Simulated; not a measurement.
MoN (rock salt)

```xyz
2
Lattice="0.0000 2.1464 2.1464 2.1464 0.0000 2.1464 2.1464 2.1464 0.0000" Properties=species:S:1:pos:R:3 pbc="T T T"
N      0.0000     0.0000     0.0000
Mo     2.1464     2.1464     2.1464
```

The volume is varied about the relaxed value V₀ at fixed cell shape. Symmetry pins the atoms to their sites.

The numbers are results of PBEsol (plane waves to 420 eV, PAW, scalar-relativistic), not measurements. k mesh 19×19×19 (Γ-centred), Fermi-Dirac smearing 0.05 eV. E stands for the smeared free energy. Stress and pressure are positive under compression. MoN is run without spin polarisation. MoN was placed on the rocksalt prototype; in this space group it isn't among the measured cells at hand, so whether it has been observed is unchecked; the measured ambient cells at hand have space group No. 186. MoN was relaxed with its symmetry unable to fall. The zero of ΔE is the relaxed starting cell.

```tsv
a (Å)	P (GPa)	ΔE (kJ/mol of atoms)
4.1446	47.7	(withheld)
4.1700	37.8	(withheld)
4.1951	28.8	5.4
4.2200	20.6	(withheld)
4.2445	13.1	1.3
4.2687	6.3	0.3
4.2927	0.0	0.0
4.3164	-5.7	0.3
4.3399	-10.9	1.1
4.3631	-15.7	2.4
4.3861	-20.0	4.2
4.4088	-24.0	6.4
4.4313	-27.6	9.0
```

### Question
What belongs in the gaps?

### Answer

- 4.1446, ΔE (kJ/mol of atoms): 12.9
- 4.1700, ΔE (kJ/mol of atoms): 8.7
- 4.2200, ΔE (kJ/mol of atoms): 2.9

(Under strain, the slope of the energy per volume gives the stress and its curvature an elastic modulus.)
